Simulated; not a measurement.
BN:
```
CELL_PARAMETERS angstrom
      2.54397     0.00000     0.00000
     -1.27199     2.20314     0.00000
      0.00000     0.00000     4.20776
ATOMIC_POSITIONS crystal
  B  0.66667 0.33333 0.00020
  B  0.33333 0.66667 0.50020
  N  0.66667 0.33333 0.37480
  N  0.33333 0.66667 0.87480
```

Relaxed with r²SCAN.

Give charges and volumes of the symmetry-independent atoms from Bader basins, r²SCAN in a plane-wave PAW code.



| atom | Bader charge (e) | Bader volume (Å³) |
|---|---|---|
| B1 | +2.26 | 1.5 |
| N3 | -2.26 | 10.3 |

Space group P6_3mc (wurtzite). Symmetry was held in the r²SCAN relaxation.

Potentials: the later of the program's two PAW sets.
